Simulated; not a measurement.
All numbers below come from an electronic-structure code, DFT PBE, scalar-relativistic, plane waves, PAW. Settings: cutoff 420 eV, Γ-centred meshes spaced at most about 0.3 Å⁻¹, and about 0.25 Å⁻¹ or finer for metals (2π included), Gaussian smearing. No spin polarisation.

All energies are static (0 K, no zero-point motion).

Two relaxed structures of Si2Te3:

A.

Space group R-3m:H (No. 166). a = 3.919 Å, b = 3.919 Å, c = 31.264 Å, α = 90.00°, β = 90.00°, γ = 120.00°
```csv
atom,site,symmetry,x,y,z
Si,6c,3m,0.3333,0.6667,0.0569
Te,3a,-3m,0.0000,0.0000,0.0000
Te,6c,3m,0.0000,0.0000,0.2280
```

B.

Space group P2/m (No. 10). a = 6.223 Å, b = 2.969 Å, c = 7.154 Å, α = 90.00°, β = 94.68°, γ = 90.00°
| atom | site | symmetry | x | y | z |
| --- | --- | --- | --- | --- | --- |
| Si | 2m | m | 0.3235 | 0.0000 | 0.5844 |
| Te | 2m | m | 0.9281 | 0.0000 | 0.7453 |
| Te | 1d | 2/m | 0.5000 | 0.0000 | 0.0000 |

Task: Which would you expect to be lower, and how large is the difference?

Result: A is lower, by 220 meV/atom. A has the tetradymite type, space group R-3m (No. 166), 27.7 Å³/atom and no gap on its mesh; B has space group P2/m (No. 10), 26.3 Å³/atom and no gap. Counting Te atoms around Si (those within 1.25 times the shortest such distance or 1.15 times the sum of covalent radii; a plus sign parts nearer from farther groups), A has Si 6 and B has Si 2+1. B holds Te–Te chains (shortest 2.97 Å); in A the shortest Te–Te distance is 3.92 Å. Even the lower one lies +0.06 eV/atom against the reference forms of the elements (uncorrected), so neither is stable at this level. Both come from invented guesses.

Weakly bound directions are ill-defined at this level, which has no dispersion term (R-3m), and this can change margins and order among such cells. Spin–orbit coupling, which can matter for Te, is left out. Cells relaxed within their symmetry can be saddle points.
